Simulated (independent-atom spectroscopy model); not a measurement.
Simulated ion backscattering from a thin film (Rutherford cross sections with L'Ecuyer screening, mean atomic weights, no energy loss or resonances); ideal resolution, and atoms about as light as the ion give no peak. Conditions: 2 MeV ⁴He ions, scattering angle 165°.

Question: Every element of the compound shows at least one peak. Which elements are present, and in what ratio?

```csv
energy (keV),relative intensity
1642,100.0
1663,37.3
1697,32.0
```

In this model the signal per atom, relative to the largest, is 0.695 for the peak at 1642, 0.776 for the peak at 1663, 1.00 for the peak at 1697.

Answer: Rb₃Mo₂Br₉. Assignments: 1642 Br, 1663 Rb, 1697 Mo. Intensity over signal per atom gives Br 100.0/0.695 ≈ 140, Rb 37.3/0.776 ≈ 48, Mo 32.0/1.00 ≈ 32, in the ratio 9 : 3 : 2.
